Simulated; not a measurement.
A generator proposed this cell of Zr2O.

```xyz
3
Lattice="0.0000 2.8904 3.2595 2.4281 0.0000 3.2595 2.4281 2.8904 0.0000" Properties=species:S:1:pos:R:3 pbc="T T T"
Zr    2.4281    4.1541    3.2595
Zr    2.4281    1.6267    3.2595
O     0.0000    0.0000    0.0000
```

These are results of DFT PBE, scalar-relativistic, plane waves, PAW, not measurements. Settings: cutoff 420 eV, Γ-centred mesh 6×6×6 on the computed 3-atom cell, Gaussian smearing of 0.10 eV; no spin polarisation.

The zero of energy is the elements' standard structures at the same level (O₂ as a molecule); no fitted shifts are applied.

Question: How far from equilibrium is it?

Answer: The pressure is 90.5 GPa (the mean over three directions, positive in compression), the largest force is 12.50 eV/Å, and the energy is +1.93 eV/atom against the elements. The shortest distance is 1.63 Å.

Question: Is it a good guess?

Answer: A poor one: relaxing gains about 3.2 eV/atom (the start's value is from the coarse mesh, so the gain is rough) in 40 ionic steps and ends at −1.25 eV/atom on the finer mesh. The symmetry goes from Fmmm (No. 69) to I4/mmm (No. 139). The volume per atom grows by 45.6 %, from 15.3 to 22.2 Å³. The shortest distance goes from 1.63 Å (Zr–O) to 1.95 Å (Zr–O). Conventional cell: a = 3.307 Å, c = 12.176 Å. Zr is surrounded by 1 O at 1.95 Å and 8 Zr at 3.20–3.31 Å; O has 2 Zr at 1.95 Å.

The last run used a 20×20×20 mesh for its 3-atom cell and Gaussian smearing of 0.10 eV. The relaxation can't lower the symmetry of the start, and the grade says only how near the guess is to its own end. Symmetry constrained the relaxation, so the result can be a saddle point. Another cell of Zr2O relaxed alike, in Pn-3m (a Materials Project cell), lies 0.33 eV/atom lower, so this cell isn't the stable form at this level.

Wall time of the runs, where recorded: PBE single point (2 runs, 3 atoms), 1.3 to 8 s each; PBE cell relaxation (3 runs, 3 to 6 atoms), 27 s to 2.1 min each. They ran on one thread of Intel Xeon 6975P-C (Granite Rapids). Launch command: `dft run input.yaml --threads 1 --pin off --max-ram 2560MiB --backend cpu --events-out ev --progress --plain --runs-dir out`. The times give a sense of scale, and aren't a controlled comparison. The hosts were shared, so the times are rough. The program was a development build.
